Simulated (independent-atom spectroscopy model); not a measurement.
**Angle-resolved photoemission from 1.8 nm In on Si**

Calculated: angle-resolved photoelectron peak ratio of a uniform film on a substrate, with effective attenuation lengths from TPP-2M inelastic mean free paths (nominal band gaps) corrected for elastic scattering by the single-scattering albedo, Dirac-Hartree-Slater cross sections, magic-angle geometry in the dipole approximation. Angles are from the surface normal. Film In (6.65 g/cm³) on Si (2.33 g/cm³), photon energy 1486.7 eV, peaks In 3d5/2 (film) and Si 2s (substrate).

Attenuation lengths: 2.04 nm for the film peak in the film, 2.53 nm for the substrate peak in the film and 2.75 nm in the substrate.

The ratio is R = R∞·[1 − exp(−d/(L_f cos θ))]/exp(−d/(L_s cos θ)), with L_f and L_s the first two lengths and R∞ = 7.110 the ratio of the bulk signals, which holds the third.

```csv
emission angle (°),film/substrate ratio
0,8.48
10,8.66
20,9.23
30,10.3
40,12.3
45,13.9
50,16.1
55,19.3
```
